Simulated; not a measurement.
Cs2SnI6:
```
Cs2SnI6
1.0
    0.00000     5.97997     5.97997
    5.97997     0.00000     5.97997
    5.97997     5.97997     0.00000
I Cs Sn
6 2 1
Direct
  0.76022   0.23978   0.23978
  0.23978   0.76022   0.23978
  0.23978   0.76022   0.76022
  0.76022   0.23978   0.76022
  0.23978   0.23978   0.76022
  0.76022   0.76022   0.23978
  0.25000   0.25000   0.25000
  0.75000   0.75000   0.75000
  0.00000   0.00000   0.00000
```

Relaxed with HSE06 (plane waves, PAW). Indices refer to the conventional cell of Fm-3m, a = 11.9599 Å, b = 11.9599 Å, c = 11.9599 Å, α = 90.00°, β = 90.00°, γ = 90.00°.

Q: Simulate the powder diffraction pattern (Fe Kα, λ = 1.93735 Å; lines above 1 %) up to 2θ = 90°.

A: Simulated powder pattern, Fe Kα, λ = 1.93735 Å (kinematic, ideal powder, no thermal factors, no anomalous dispersion; the 30 strongest lines at most, above 1 %, up to 2θ = 90°):

```json
[
 {"2θ (°)": "16.13", "d (Å)": "6.905", "I/Imax (%)": "19", "hkl": "(111)"},
 {"2θ (°)": "18.64", "d (Å)": "5.980", "I/Imax (%)": "4.7", "hkl": "(200)"},
 {"2θ (°)": "26.49", "d (Å)": "4.228", "I/Imax (%)": "5.5", "hkl": "(220)"},
 {"2θ (°)": "31.16", "d (Å)": "3.606", "I/Imax (%)": "4.5", "hkl": "(311)"},
 {"2θ (°)": "32.59", "d (Å)": "3.453", "I/Imax (%)": "100", "hkl": "(222)"},
 {"2θ (°)": "37.81", "d (Å)": "2.990", "I/Imax (%)": "81", "hkl": "(400)"},
 {"2θ (°)": "42.47", "d (Å)": "2.674", "I/Imax (%)": "2.0", "hkl": "(420)"},
 {"2θ (°)": "46.75", "d (Å)": "2.441", "I/Imax (%)": "2.2", "hkl": "(422)"},
 {"2θ (°)": "49.78", "d (Å)": "2.302", "I/Imax (%)": "6.4", "hkl": "(511)+(333)"},
 {"2θ (°)": "54.54", "d (Å)": "2.114", "I/Imax (%)": "57", "hkl": "(440)"},
 {"2θ (°)": "57.26", "d (Å)": "2.022", "I/Imax (%)": "4.4", "hkl": "(531)"},
 {"2θ (°)": "58.15", "d (Å)": "1.993", "I/Imax (%)": "1.0", "hkl": "(442)+(600)"},
 {"2θ (°)": "61.63", "d (Å)": "1.891", "I/Imax (%)": "1.4", "hkl": "(620)"},
 {"2θ (°)": "64.99", "d (Å)": "1.803", "I/Imax (%)": "42", "hkl": "(622)"},
 {"2θ (°)": "68.27", "d (Å)": "1.726", "I/Imax (%)": "20", "hkl": "(444)"},
 {"2θ (°)": "70.68", "d (Å)": "1.675", "I/Imax (%)": "3.8", "hkl": "(551)+(711)"},
 {"2θ (°)": "74.62", "d (Å)": "1.598", "I/Imax (%)": "1.5", "hkl": "(642)"},
 {"2θ (°)": "76.94", "d (Å)": "1.557", "I/Imax (%)": "1.9", "hkl": "(553)+(731)"},
 {"2θ (°)": "80.77", "d (Å)": "1.495", "I/Imax (%)": "9.4", "hkl": "(800)"},
 {"2θ (°)": "89.08", "d (Å)": "1.381", "I/Imax (%)": "1.6", "hkl": "(555)+(751)"},
 {"2θ (°)": "89.83", "d (Å)": "1.372", "I/Imax (%)": "19", "hkl": "(662)"}
]
```

The cell was relaxed with HSE06 under the symmetry of its start. Spin–orbit coupling is left out wherever it is not named.

Potentials: the later of the program's two PAW sets.
